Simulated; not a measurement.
Band gap from PBEsol minus that from HSE06 (eV), each on its own relaxed cell (plane waves, PAW; no spin–orbit coupling, no Hubbard U), over 15 phases of the class «transition-metal oxides»: what sign and size do you expect?

Mean -1.58 eV, median -1.56 eV, mean absolute 1.58 eV; eight in ten lie between -1.75 and -1.37 eV, and 0 % are above zero.

Some cases that may be named, with their rank among the 15 from the lowest: CrCuO2, C2/m (Cu on 2a, Cr on 2d, O on 4i) -2.13 eV (rank 1); HfO2, fluorite -1.72 eV (rank 4); SrZrO3, P4mm (Sr on 1b, Zr on 1a, O on 1a, O on 2c) -1.56 eV (rank 8); BaTiO3, P4mm (Ti on 1b, Ba on 1a, O on 1b, O on 2c) -1.52 eV (rank 10); NbAgO3, cubic perovskite -1.33 eV (rank 14); Ag2O, Pn-3m (Ag on 4c, O on 2a) -1.11 eV (rank 15).

The phases are those computed here (of each formula those with measured values and the lowest at some level), not a balanced benchmark, and neither functional is the truth. Pairs that end in unlike spin orders or unlike minima (c/a over 6 % apart, 30 % for weakly bound crystals), magnets with 4f shells, solids of gases and phases set aside for tests are left out.

1 of the phases carry moments, in the orders computed and without U.

Spin orders computed, not proven ground states: CrCuO2, C2/m (Cu on 2a, Cr on 2d, O on 4i) with PBEsol antiferromagnetic; CrCuO2, C2/m (Cu on 2a, Cr on 2d, O on 4i) with HSE06 antiferromagnetic. Not the usual ambient phase: HfO2, fluorite. Standing as an ambient phase not checked: SrZrO3, P4mm (Sr on 1b, Zr on 1a, O on 1a, O on 2c); NbAgO3, cubic perovskite. Unstable at this level: SrZrO3, P4mm (Sr on 1b, Zr on 1a, O on 1a, O on 2c) with PBEsol; NbAgO3, cubic perovskite with PBEsol; Ag2O, Pn-3m (Ag on 4c, O on 2a) with PBEsol. All cells were relaxed under the symmetry of their starts (and spin orders); stability against distortions was not tested throughout. Cells of antiferromagnets are given as chemical subcells. Named crystals with no word on spin ran without spin polarisation. No Hubbard U is applied. Scalar-relativistic: spin–orbit coupling is off unless named, which matters more the heavier the elements.

Potentials: the later of the program's two PAW sets.

The program is a plane-wave DFT code.
